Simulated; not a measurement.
Ga2S3 in space group Cc (No. 9; Pearson symbol mS20), the unnamed program at the PBEsol level (PAW). The conduction-band minimum lies at Γ, with 1 equivalent valley. Second derivatives d²E/dk² of the lowest band at one valley (eV·Å²), along Cartesian directions:

```json
[
 {"direction": "[100]", "d²E/dk²": "29.73"},
 {"direction": "[010]", "d²E/dk²": "28.76"},
 {"direction": "[001]", "d²E/dk²": "41.38"},
 {"direction": "[110]", "d²E/dk²": "29.25"},
 {"direction": "[101]", "d²E/dk²": "35.77"},
 {"direction": "[011]", "d²E/dk²": "35.08"}
]
```

### Question
Find the principal effective masses, the density-of-states mass and the conductivity mass.

### Answer
Off-diagonal terms follow from H_xy = H[110] − (H_xx + H_yy)/2, and m*/mₑ = 7.620 eV·Å² over each eigenvalue: 0.18, 0.26, 0.26. One valley's DOS mass (m₁m₂m₃)^(1/3) = 0.23, conductivity mass 3/(Σ 1/mᵢ) = 0.23 mₑ.

### Question
What effective density of states Nc follows at 300 K for parabolic valleys?

### Answer
Nc = 2.509e19 × 1 × (0.23)^(3/2) ≈ 2.8e18 cm⁻³.

The first step of the workflow began from a Materials Project structure, measured or hypothetical; the Crystallography Open Database files this formula in space group No. 9, but the cells were not matched. Its standing as an ambient phase is unchecked. The PBEsol relaxation kept the symmetry of its start; whether a distortion lowers the energy is not shown. Scalar-relativistic: spin–orbit coupling is off unless named, which matters more the heavier the elements.

Potentials: the later of the program's two PAW sets.

Edges and masses are those of Kohn–Sham bands, whose gap is no quasiparticle gap.
